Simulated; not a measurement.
## Will it converge? PrNi$_{2}$Sn

PrNi$_{2}$Sn is taken as a small cell with a point defect and displaced atoms (not relaxed), 4 atoms in the cell.

```
CELL_PARAMETERS angstrom
-0.00776 4.38350 -0.05985
4.38032 -0.00776 -0.03222
2.22313 2.25631 -5.02745
ATOMIC_POSITIONS crystal
Sn 0.41090 0.37950 0.24017
Pr 0.04058 0.06046 0.98849
Ni 0.73574 0.27127 0.49334
Ni 0.25036 0.76730 0.50857
```

Atoms are numbered from 1 in the order listed.

Computed with DFT, PBE+U, PAW, plane waves, scalar-relativistic in a development build ahead of 0.2.0.

- Hubbard term (Dudarev form): U − J = 5.8 eV on Ni d; U − J = 5.6 eV on Pr f, on Löwdin-orthonormalised all-electron atomic orbitals
- Plane-wave cutoff: 420 eV
- k-point mesh: 6×6×5 (Γ-centred)
- Occupations: Gaussian smearing, 0.1 eV
- Spin: collinear, starting moments Pr2 2.00, Ni3 2.00, Ni4 2.00 μB

Moments by site are taken inside atomic spheres; the rest lies between them.

The starting density is a sum of atomic densities. β is the mixing step of the charge; the magnetisation has a step of its own, which the program sets unless it is named.

Spin–orbit coupling is left out, so orbital moments of the f shell are missing. A static U favours moments and orbital order; the result depends on U and need not be the measured state. Only one magnetic start was run, with no search, so the state need not be the lowest. The U is a test value, not one fitted to this metal, and a U on a metal's d shells tends to overstate moments.

Default run: cut off at the time limit after 71 iterations. The search for lower states is off, and runs that name a mixer don't switch to direct minimisation.

Q: Outcome with k-point mesh 3x3x3 (limit 70 iterations)?

A: Not converged after 70 iterations. 

Of two timed runs behind this (inputs of 4 atoms; both unconverged or failed), the shorter lasted 2 min of wall time and the longer 12 min, on 2 threads of AMD EPYC 7571. Launch command: `dft run input.yaml --threads 2 --pin off --max-ram 5120MiB --backend cpu --events-out ev --progress --plain --runs-dir out`. The hosts were shared with other jobs.
